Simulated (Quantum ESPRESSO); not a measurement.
**Electric field gradients in B$_{6}$P (changed cell)**

```
B6P
1.0
    2.98968     1.72610     3.94255
   -2.98968     1.72610     3.94255
    0.00000    -3.45219     3.94255
B P
12 2
Direct
  0.18911   0.71248   0.18911
  0.81089   0.28752   0.81089
  0.18911   0.18911   0.71248
  0.81089   0.81089   0.28752
  0.71248   0.18911   0.18911
  0.28752   0.81089   0.81089
  0.01282   0.32656   0.01282
  0.98718   0.67344   0.98718
  0.01282   0.01282   0.32656
  0.98718   0.98718   0.67344
  0.32656   0.01282   0.01282
  0.67344   0.98718   0.98718
  0.40526   0.40526   0.40526
  0.59474   0.59474   0.59474
```
The cell was made here from a computed Materials Project entry: B1 and its equivalents moved by 0.04 Å along (0.74, -0.43, 0.52), space group kept. The parent is B6P in R-3m; whether this form has been observed was not checked. Stability against distortions was not tested.

Computed: field gradients by a PBE PAW density (pw.x of a modified build of Quantum ESPRESSO, JTH datasets) with the all-electron reconstruction of Petrilli and co-workers, 20 Ha, k-mesh 5×5×5 through Γ.

```
site                            site symmetry  Vzz (10²¹ V/m²)   η_Q  ∣C_Q∣ (MHz)
------------------------------  -------------  ---------------  ----  -----------
B1 (atoms 1, 2, 3, 4, 5, 6)                 m            -0.30  0.01   0.29 (¹¹B)
B2 (atoms 7, 8, 9, 10, 11, 12)              m            -1.59  0.22   1.56 (¹¹B)
P (atoms 13, 14)                           3m             8.81  0.00            –
```

Quadrupole moments taken as inputs (sizes, barn, from the tables of PySCF and pymatgen): ¹¹B 0.0406.

Principal values are ordered |Vxx| ≤ |Vyy| ≤ |Vzz|, η = (Vxx − Vyy)/Vzz, and C_Q = eQVzz/h is given by its size. Cores are frozen. Against all-electron runs on small test molecules, this scheme's |Vzz| missed by +19 % on B. P had no test against all-electron runs.
